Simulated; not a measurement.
CsVI$_{3}$ in space group P6_3/mmc (No. 194; Cs on 2c, V on 2a, I on 6h) under volume change, plane-wave PAW r²SCAN, shape and atoms relaxed at each volume.

| V (Å³/atom) | E − E(relaxed) (meV/atom) | P (GPa) | gap on the k-mesh (eV) |
|---|---|---|---|
| 36.473 | 16.7 | 1.67 | 2.14 |
| 37.675 | 6.8 | 0.98 | 2.16 |
| 38.877 | (withheld) | (withheld) | (withheld) |
| 40.080 | 0.0 | 0.00 | 2.19 |
| 41.282 | 1.4 | -0.35 | 2.21 |
| 42.485 | 5.1 | -0.63 | 2.22 |
| 43.687 | (withheld) | (withheld) | (withheld) |

Complete the blanks.


- 43.687, E − E(relaxed) (meV/atom): 10.6
- 43.687, P (GPa): -0.84
- 43.687, gap on the k-mesh (eV): 2.24
- 38.877, E − E(relaxed) (meV/atom): 1.6
- 38.877, P (GPa): 0.44
- 38.877, gap on the k-mesh (eV): 2.18

What does a third-order Birch–Murnaghan fit give for V₀, B₀ and B′?

V₀ = 40.07 Å³/atom, B₀ = 13.0 GPa, B′ = 6.7.

How does the gap respond to pressure near equilibrium?

dE_g/d ln V ≈ 0.5 eV, so dE_g/dP = −(dE_g/d ln V)/B₀ ≈ -42 meV/GPa (for the gap sampled on this mesh).

The first step of the workflow began from a Materials Project structure, measured or hypothetical; the Crystallography Open Database files this formula in space group No. 194, but the cells were not matched. Its standing as an ambient phase is unchecked. The r²SCAN relaxation kept the symmetry of its start, as lowered by the spin order; whether a distortion lowers the energy is not shown. Magnetic state: antiferromagnetic, chosen from 4 collinear starts compared on coarse meshes (ties went to the first, and starts can fall back to one state), not a proven ground state. Other orbital occupations within this spin state were not tried. No Hubbard U is applied. Scalar-relativistic: spin–orbit coupling is off unless named, which matters more the heavier the elements.

Potentials: the later of the program's two PAW sets.
